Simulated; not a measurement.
MnGe:
```
MnGe
1.0
    2.89363     0.00000     0.00000
    0.00000     2.89363     0.00000
    0.00000     0.00000     2.89363
Mn Ge
1 1
Cartesian
  0.00000   0.00000   0.00000
  1.44682   1.44682   1.44682
```
The run is spin-polarised; directions of the spins, atom by atom: ↑ 0.

Relaxed with PBEsol. Special points in fractions of this cell's reciprocal vectors: Γ (0.000, 0.000, 0.000); X (0.000, 0.500, 0.000); M (0.500, 0.500, 0.000); R (0.500, 0.500, 0.500).

### Question
List the band energies nearest the Fermi level at these points for PBEsol in a plane-wave PAW code.

### Answer
In eV from the Fermi level; about four levels below and three above (degenerate sets whole), none deeper than 8.9 eV; points with the same levels are listed once.

```
k                            below                     above
---  -----------------------------  ------------------------
Γ ↑  -2.70 -2.70 -0.29 -0.29 -0.29            3.23 3.23 3.23
X ↑        -2.19 -1.88 -1.88 -0.22            0.89 8.41 8.41
M ↑  -4.41 -4.41 -2.64 -1.06 -1.06            0.61 1.89 3.70
R ↑        -5.24 -5.24 -5.24 -3.55  0.66 0.66 3.19 3.19 3.19
Γ ↓                    -2.24 -2.24            0.70 0.70 0.70
X ↓        -7.65 -1.67 -1.13 -1.13       0.78 1.52 8.65 8.65
M ↓  -4.39 -4.39 -2.23 -0.15 -0.15            1.28 2.72 4.15
R ↓        -4.91 -4.91 -4.91 -3.63  1.34 1.34 3.33 3.33 3.33
```

Space group Pm-3m (CsCl type). A made-up cell: these elements were put on the sites of a structure type; neither database checked (COD, Materials Project) lists it. Whether it is the stable phase at ambient conditions was not checked. Symmetry was held in the PBEsol relaxation; its stability against distortions is not shown here. Spin order of the final state: ferromagnetic, chosen from 4 collinear starts compared on coarse meshes (ties went to the first, and starts can fall back to one state), not a proven ground state. Spin–orbit coupling is left out wherever it is not named.

Potentials: the earlier of the program's two PAW sets. The files were generated under PBE; for other functionals the program regenerates the frozen cores, and for LDA and PBEsol the local potential too.
